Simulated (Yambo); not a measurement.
Material: Rb$_{2}$O (space group R-3m, No. 166, within 0.06 Å of Fm-3m); a = 4.627 Å, b = 4.627 Å, c = 4.627 Å, α = 59.79°, β = 59.79°, γ = 59.79° (3 atoms in the cell). Cell and atoms were relaxed with LDA from Materials Project entry mp-753746, within its symmetry.

With LDA (pw.x of Quantum ESPRESSO, ONCV potentials, without SOC), the gap between the mesh's edge points (F → Γ) is 1.586 eV.

Problem. By how much does one-shot G0W0 (Yambo; 4×4×4 Γ-centred k mesh, 132 bands and a 7 Ry block in the screening, 132 bands in G with the Bruneval-Gonze terminator, plasmon pole fitted at 27.2 eV) open this gap, and what gap results?

Solution. The correction is 1.395 eV, giving 2.981 eV, 1.9 times the LDA value.  Nearest settings tried, and what they do to the gap: 101 bands in W, 101 bands in G: -11 meV; 6 Ry block (119 vectors against 169): -53 meV; 2×2×2 mesh: +22 meV. So the settings aren't converged at that level. 

The structure is a Materials Project entry; no match was found in the copy of COD used, and its stability was not checked.
